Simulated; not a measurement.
One crystal and one scan (energy against volume) at two levels, PBE (plane waves to 420 eV, PAW, scalar-relativistic) and r2SCAN (plane waves to 500 eV, PAW, scalar-relativistic), each from its own relaxed cell and on its own mesh.

The crystal is Cu₃Pt (Cu3Au type); the cell is scaled evenly about its relaxed volume V₀.

The energy includes the smearing's −TS. Cu3Pt is run without spin polarisation. Cu3Pt was relaxed with its symmetry unable to fall. Spin-orbit coupling is left out, though Pt is heavy. Both scans cover V/V₀ from 0.900 to 1.100.

```json
[
 {"quantity": "Lattice constant a (Å)", "run 1": "3.684", "run 2": "3.728"},
 {"quantity": "Pressure at the smallest volume (GPa)", "run 1": "26.2", "run 2": "23.2"},
 {"quantity": "Energy cost of the largest compression (meV/atom)", "run 1": "92", "run 2": "84"},
 {"quantity": "Energy cost of the largest expansion (meV/atom)", "run 1": "61", "run 2": "56"},
 {"quantity": "Bulk modulus B₀ (third-order Birch-Murnaghan fit) (GPa)", "run 1": "189.1", "run 2": "167.8"},
 {"quantity": "Pressure for 5 % compression (fit) (GPa)", "run 1": "11.1", "run 2": "9.8"}
]
```

**Question.** Which run is which level?

**Answer.** Run 2 is PBE, run 1 is r2SCAN. PBE gives the higher value for: lattice constant a. PBE gives the lower value for: pressure at the smallest volume; energy cost of the largest compression; energy cost of the largest expansion; bulk modulus B₀; pressure for 5 % compression.

(Under strain, the slope of the energy per volume gives the stress and its curvature an elastic modulus.)
